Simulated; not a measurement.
Values for one crystal, relaxed and computed with PBE+D3(BJ) (plane waves, PAW); other levels are named.

- Volume per atom: 24.14 Å³
- Electronic character: metallic (no gap)
- Density of states at the Fermi level: 0.44 states/eV per atom (mean over ±0.08 eV)
- Bulk modulus (Birch–Murnaghan fit): 63.9 GPa
- Pressure derivative B′: 8.5
- Formation energy from the elements (no fitted shifts): -0.39 eV/atom
- Gap with spin–orbit coupling: none (metallic)

Q: Which of these materials gives this?
(A) Ge2Sb2TeSe4, P-3m1 (Pearson symbol hP9)
(B) HfTe2, R-3m (Hf on 3a, Te on 6c)
(C) Te2Pt, P-3m1 (Te on 2d, Pt on 1a)
(D) SnTe2, R-3m (Sn on 3a, Te on 6c)

A: C, Te2Pt, P-3m1 (Te on 2d, Pt on 1a)

The PBE+D3(BJ) relaxation kept the symmetry of its start. No spin polarisation was allowed. The references are the lowest solids computed at this level, not always the standard phases. Scalar-relativistic: spin–orbit coupling is off unless named, which matters more the heavier the elements.

Potentials: the earlier of the program's two PAW sets.
